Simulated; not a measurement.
Data:

ScRu:
```yaml
crystal:
  lattice:
    - [3.21063, 0.00000, 0.00000]
    - [0.00000, 3.21063, 0.00000]
    - [0.00000, 0.00000, 3.21063]
  atoms:
    - { symbol: Sc, position: [0.50000, 0.50000, 0.50000] }
    - { symbol: Ru, position: [0.00000, 0.00000, 0.00000] }
```

This is the PBE-relaxed structure.

Task: All from plane-wave PAW PBE, unless another level is named. Predict the formation energy from the elements (no fitted shifts).

Result: -0.51 eV/atom.

Task: What about the density of states at the Fermi level?

Result: 0.93 states/eV per atom (mean over ±0.08 eV).

Space group Pm-3m (CsCl type). The workflow started from an entry of the Crystallography Open Database (COD). Its standing as an ambient phase is unchecked. The PBE relaxation kept the symmetry of its start; whether a distortion lowers the energy is not shown. The run is not spin-polarised. The references are the lowest solids computed at this level, not always the standard phases. Spin–orbit coupling is left out wherever it is not named.

Potentials: the later of the program's two PAW sets.
